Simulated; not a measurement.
Screening note. The pitch of a micro-beam scales with √(E/ρ), and the ratio of shear to bulk modulus hints at brittleness.

The yardstick is TiN. A doubly clamped beam 5 μm long and 200 nm thick, first flexural mode, no residual stress.

Levels of theory: K, G: r²SCAN, elastic tensor, Hill average; density, volume per atom: r²SCAN, relaxed cell.

Runs started from generated or typed cells of the structure named: TiN. Over 15 meV/atom above the lowest phase of their formula at hand: polar orthorhombic HfO2 (21 meV/atom, r²SCAN). Spin–orbit coupling is left out unless named.

| crystal | K (GPa) | G (GPa) | density (g/cm³) | V (Å³/atom) |
|---|---|---|---|---|
| LiNbO3 | 117 | 66.9 | 4.64 | 10.58 |
| polar orthorhombic HfO2 (Pca2₁) | 223 | 119 | 10.47 | 11.13 |
| TiN (rock salt), reference | 296 | 202 | 5.42 | 9.48 |
| LiTaO3 (R3c) | 134 | 92.9 | 7.45 | 10.51 |

Definitions used: Pugh ratio k = G/K (over about 0.57 points to brittle, under it to ductile behaviour); E = 9KG/(3K + G); bar speed = √(E/ρ); f = 1.028 √(E/ρ) t/L², in MHz for km/s, nm and μm.

Compute G/K, E, bar speed and beam frequency for LiNbO3, showing the steps.


- k = 66.9/117 = 0.57
- E = 9 × 117 × 66.9/(3 × 117 + 66.9) = 168.6 GPa
- bar speed: √(168.6/4.64) = 6.03 km/s
- f = 1.028 × 6.03 × 200/5² = 49.6 MHz

Put the candidates in order of beam frequency, highest first.

The same steps for every row:

```
crystal                          k = G/K  E (GPa)  bar speed (km/s)  beam frequency (MHz)
-------------------------------  -------  -------  ----------------  --------------------
LiNbO3                              0.57    168.6              6.03                  49.6
polar orthorhombic HfO2 (Pca2₁)     0.53    303.1              5.38                  44.2
TiN (rock salt), reference          0.68    493.7              9.54                  78.5
LiTaO3 (R3c)                        0.69    226.4              5.51                  45.3
```

Ranking by beam frequency, highest first: TiN (78.5 ± 1.7), LiNbO3 (49.6 ± 1.1), LiTaO3 (45.3 ± 0.97) ≈ polar orthorhombic HfO2 (44.2 ± 0.98). The ± follows from allowances picked for this note (K 5 %, G 5 %, density 1 %), carried to first order and added in quadrature; ≈ joins neighbours closer than their two ± added in quadrature. On this figure 0 of 3 candidates do clearly better than the reference.

Polycrystal averages of solids that hold B, C, N, O or Si, with a universal anisotropy index under 0.8. Film stress and anchors shift real frequencies, and Pugh's ratio is a rule of thumb. Where several phases of a formula are at hand, those over 0.1 eV/atom above the lowest were not drawn (by r²SCAN where it compared them, else by the largest value; a layered or molecular lowest phase counts only with a dispersion term); other phases could lie lower still. Rows were sampled with a lean to familiar crystals, related or not, whatever their agreement with measurement; tables with many equal figures were not kept. Limits of the draw: G over 60 GPa and over half of K, three elements at most and B, C, N, O or Si among them, no carbonates, anisotropy index under 0.8; for moduli and speeds, an anisotropy index under 2.5, no layered crystals; no unfamiliar magnets, and cubic perovskites only if shown or known to be stable. As a rule kept out of such tables: 4f compounds, open-shell compounds run without a Hubbard term, cells found unstable in the tests at hand, cells close to a higher symmetry, and runs set to a pressure or over 12 % in volume from the crystal's fullest run.
